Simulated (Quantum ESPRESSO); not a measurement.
MgPb2WO6, space group I4/mmm (No. 139):

```yaml
crystal:
  lattice:
    - [0.00000, 4.00215, 4.12343]
    - [4.00215, 0.00000, 4.12343]
    - [4.00215, 4.00215, 0.00000]
  atoms:
    - { symbol: Mg, position: [0.50000, 0.50000, 0.50000] }
    - { symbol: Pb, position: [0.75000, 0.75000, 0.75000] }
    - { symbol: Pb, position: [0.25000, 0.25000, 0.25000] }
    - { symbol: W, position: [0.00000, 0.00000, 0.00000] }
    - { symbol: O, position: [0.75894, 0.24106, 0.75894] }
    - { symbol: O, position: [0.24106, 0.75894, 0.24106] }
    - { symbol: O, position: [0.75894, 0.24106, 0.24106] }
    - { symbol: O, position: [0.24106, 0.75894, 0.75894] }
    - { symbol: O, position: [0.76254, 0.76254, 0.23746] }
    - { symbol: O, position: [0.23746, 0.23746, 0.76254] }
```
The cell was made here from a computed Materials Project entry: strained by +2 % along the cube axis and by -1 % across it, atoms relaxed (PBE without dispersion, pw.x of a modified build of Quantum ESPRESSO, symmetry kept). The parent is MgPb2WO6 in Fm-3m; whether this form has been observed was not checked. Stability against distortions was not tested. The run has no spin polarisation.

```csv
site,Wyckoff letter,site symmetry
Mg,b,4/mmm
Pb,d,-4m2
W,a,4/mmm
O1,h,m2m
O2,e,4mm
```

Cores are frozen. Against all-electron runs on small test molecules, this scheme's |Vzz| missed by −2 to +6 % on O. Mg, Pb, W had no test against all-electron runs. Spin–orbit coupling is left out, a limit on Pb, W.

Where does symmetry force the field gradient to vanish or to be axial, and what does PBE PAW (JTH datasets; density from pw.x of Quantum ESPRESSO, gradients reconstructed from it by a script) give?


```csv
site,by symmetry,Vzz (a.u.),η_Q
Mg,"axial, η = 0 (an axis of order 3 or more)",0.114,0.00
Pb,"axial, η = 0 (an axis of order 3 or more)",0.173,0.00
W,"axial, η = 0 (an axis of order 3 or more)",0.917,0.00
O1,η is free,0.093,0.66
O2,"axial, η = 0 (an axis of order 3 or more)",under 0.02,–
```
